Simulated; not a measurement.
Input:

KNbO3:
```yaml
crystal:
  lattice:
    - [0.00000, 2.89686, -2.91530]
    - [0.00000, 2.89686, 2.91530]
    - [3.98226, 0.00000, 0.00000]
  atoms:
    - { symbol: K, position: [0.49045, 0.50955, 0.50000] }
    - { symbol: Nb, position: [0.00617, 0.99383, 0.00000] }
    - { symbol: O, position: [0.97186, 0.54003, 0.00000] }
    - { symbol: O, position: [0.45997, 0.02814, 0.00000] }
    - { symbol: O, position: [0.96354, 0.03646, 0.50000] }
```

This is the PBE-relaxed structure.

Task: All from the unnamed program at the PBE level (PAW), unless another level is named. Predict the formation energy from the elements (no fitted shifts).

Result: -2.51 eV/atom.

Task: Predict the weight of the conduction-edge state by species (Voronoi cells).

Result: Nb 65 %, O 33 %.

Task: What about the conduction-band minimum?

Result: at Γ.

Task: What about the weight of the valence-edge state by species (Voronoi cells)?

Result: O 99 %.

Space group Amm2. The first step of the workflow began from a Materials Project structure, measured or hypothetical; the Crystallography Open Database files this formula in space group No. 38, but the cells were not matched. Its standing as an ambient phase is unchecked. The PBE relaxation kept the symmetry of its start; whether a distortion lowers the energy is not shown. The run is not spin-polarised. The references are the lowest solids computed at this level, not always the standard phases (solids in place of the gases). Spin–orbit coupling is left out wherever it is not named.

Potentials: the later of the program's two PAW sets.
